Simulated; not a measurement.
# Computed frozen-phonon scan: hypothetical Te (diamond)

hypothetical Te (diamond)

```
Te
1.0
    0.00000     3.53029     3.53029
    3.53029     0.00000     3.53029
    3.53029     3.53029     0.00000
Te
2
Direct
  0.25000   0.25000   0.25000
  0.00000   0.00000   0.00000
```

The atoms are displaced by Q × the pattern below (from a DFPT mode at Γ, largest move 1; Q in Å), at fixed cell. It is one choice among 3 degenerate patterns.

```csv
atom,x,y,z
Te1,0.000,0.000,-1.000
Te2,0.000,0.000,1.000
```

Method: PBEsol (plane waves to 420 eV, PAW, scalar-relativistic). k mesh 12×12×12 (Γ-centred), Fermi-Dirac smearing 0.05 eV. E stands for the smeared free energy. Stress and pressure are positive under compression. With partly filled bands, energies and forces of such displacements shift with the k mesh and the smearing. Spin-orbit coupling is left out, though Te is heavy. Te was placed on the diamond prototype; in this space group it isn't among the measured cells at hand, so it is a hypothetical phase, unless it forms under other conditions. Te was relaxed with its symmetry unable to fall. The zero of ΔE is the undisplaced structure.

```csv
Q (Å),ΔE (meV/cell),P (GPa),−dE/dQ from forces (eV/Å)
-0.660,768,7.4,3.114
-0.550,412,5.7,2.954
-0.440,90,3.7,2.772
-0.330,-151,1.9,1.468
-0.220,-220,0.6,-0.255
-0.110,-105,0.1,-1.543
0.000,0,0.0,0.000
0.110,-105,0.1,1.543
0.220,-220,0.6,0.255
0.330,-151,1.9,-1.468
0.440,90,3.7,-2.772
0.550,412,5.7,-2.954
0.660,768,7.4,-3.114
```

What the scan shows:

| Quantity | Result |
|---|---|
| Energy at Q = 0.660 Å | 768 meV/cell |
| Space group of the distorted cell | Imma (No. 74), lowered from Fd-3m |
| Symmetry of the curve | even: the same for both signs |
| Shape of the curve | a double well: the undisplaced structure is a maximum between two minima |
| Position of the minima | between 0.22 and 0.33 Å from zero, where the force changes sign, and nearer to 0.22 Å |
| Depth of the well | at least 220 meV/cell (lowest point of the scan), cell held fixed |

(For displaced atoms, the force is minus the slope of the energy, and its curvature is a force constant, which sets phonon frequencies.)
